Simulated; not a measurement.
BP (wurtzite)

```yaml
crystal:
  lattice:
    - [3.19084, 0.00000, 0.00000]
    - [-1.59542, 2.76335, 0.00000]
    - [0.00000, 0.00000, 5.29567]
  atoms:
    - { symbol: B, position: [0.66667, 0.33333, 0.50043] }
    - { symbol: B, position: [0.33333, 0.66667, 0.00043] }
    - { symbol: P, position: [0.66667, 0.33333, 0.87457] }
    - { symbol: P, position: [0.33333, 0.66667, 0.37457] }
```

The volume is varied about the relaxed value V₀ at fixed cell shape. The atoms relax within the cell's symmetry.

Computed with r2SCAN (plane waves to 500 eV, PAW, scalar-relativistic). k mesh 12×12×6 (Γ-centred), Fermi-Dirac smearing 0.05 eV. Energies are smeared free energies. Stress and pressure are positive under compression. With the shape held, the modulus is that of even scaling; a crystal free to change shape is softer. BP was relaxed with its symmetry unable to fall. This structure of BP comes from the Materials Project and wasn't matched to a measured cell, so whether it has been observed is unchecked; the measured ambient cells at hand have space group No. 216. ΔE is measured from the relaxed starting cell.

```json
[
 {"V (Å³/atom)": "10.973", "ΔE (meV/atom)": "24.5"},
 {"V (Å³/atom)": "11.113", "ΔE (meV/atom)": "15.4"},
 {"V (Å³/atom)": "11.253", "ΔE (meV/atom)": "8.5"},
 {"V (Å³/atom)": "11.393", "ΔE (meV/atom)": "3.7"},
 {"V (Å³/atom)": "11.533", "ΔE (meV/atom)": "0.9"},
 {"V (Å³/atom)": "11.674", "ΔE (meV/atom)": "0.0"},
 {"V (Å³/atom)": "11.814", "ΔE (meV/atom)": "0.9"},
 {"V (Å³/atom)": "11.954", "ΔE (meV/atom)": "3.4"},
 {"V (Å³/atom)": "12.094", "ΔE (meV/atom)": "7.6"},
 {"V (Å³/atom)": "12.234", "ΔE (meV/atom)": "withheld"},
 {"V (Å³/atom)": "12.374", "ΔE (meV/atom)": "20.3"}
]
```

Question: Fit a third-order Birch-Murnaghan form (E₀, V₀, B₀, B₀′ free) to the given rows and predict ΔE at V = 12.234.

Answer: Least squares on the 10 given rows: ΔE = E₀ + (9V₀B₀/16)·y²·[2 + (B₀′ − 4)y], y = (V₀/V)^(2/3) − 1, with V₀ = 11.674 Å³/atom, B₀ = 169.6 GPa (160.2 GPa = 1 eV/Å³; the term in eV is multiplied by 1000), B₀′ = 3.68, E₀ = 0.00 meV/atom; root-mean-square residual 0.02 meV/atom. At 12.234 the fit gives 13.2 meV/atom; the calculation gives 13.2 meV/atom, the same to the digits shown. For the pressure the fit gives -7.3 GPa against the computed -7.3 GPa.

(A scan under strain: stresses follow from slopes of the energy per volume, elastic moduli from its curvatures.)
